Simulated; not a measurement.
# Property card for Mo2N

Mo$_{2}$N:
```cif
data_Mo4N2
_chemical_formula_sum 'Mo4 N2'
_space_group_name_H-M_alt 'P 1'
_space_group_IT_number 1
_cell_length_a 5.01481
_cell_length_b 5.01481
_cell_length_c 5.01481
_cell_angle_alpha 129.809
_cell_angle_beta 129.809
_cell_angle_gamma 73.713
loop_
_space_group_symop_operation_xyz
  'x, y, z'
loop_
_atom_site_label
_atom_site_type_symbol
_atom_site_fract_x
_atom_site_fract_y
_atom_site_fract_z
_atom_site_occupancy
Mo1 Mo 0.98910 0.48910 0.50000 1
Mo2 Mo 0.23910 0.23910 0.00000 1
Mo3 Mo 0.76090 0.76090 0.00000 1
Mo4 Mo 0.51090 0.01090 0.50000 1
N1 N 0.25000 0.75000 0.50000 1
N2 N 0.50000 0.50000 0.00000 1
```

Space group I4_1/amd (No. 141), anti-anatase; conventional cell a = 4.254 Å, b = 4.254 Å, c = 8.025 Å, α = 90.00°, β = 90.00°, γ = 90.00°.

Method: DFT-PBE with PAW potentials. The cell and atoms are relaxed at this level. Other levels are named where they apply.

Cell and energy:

* **Volume per atom**: 12.10 Å³
* **Density**: 9.42 g/cm³
* **Formation energy from the elements (no fitted shifts)**: -263 meV/atom

Electronic structure:

- Electronic character = metallic (no gap)
- Density of states at the Fermi level = 0.81 states/eV per atom (mean over ±0.08 eV)
- Gap with spin–orbit coupling = none (metallic)

Mechanics:

* **Bulk modulus (Birch–Murnaghan fit)**: 289 GPa
* **Pressure derivative B′**: 4.8

Phonons:

Highest zone-centre frequency: 611 cm⁻¹
Zone-centre stability: unstable, softest mode 54i cm⁻¹

Charges:

- Bader charges = Mo +0.76, N -1.52 e

The workflow started from a Materials Project entry (that database holds measured and hypothetical structures alike); the Crystallography Open Database files this formula in space group No. 141, but the cells were not matched. Whether it is the stable phase at ambient conditions was not checked. Symmetry was held in the PBE relaxation. No spin polarisation was allowed. As this level gives no gap, phonon frequencies hold no LO–TO term and depend on the k-mesh and smearing (Fermi–Dirac, 0.1 eV here). The references are the lowest solids computed at this level, not always the standard phases (solids in place of the gases). Scalar-relativistic: spin–orbit coupling is off unless named, which matters more the heavier the elements.

Potentials: the later of the program's two PAW sets.
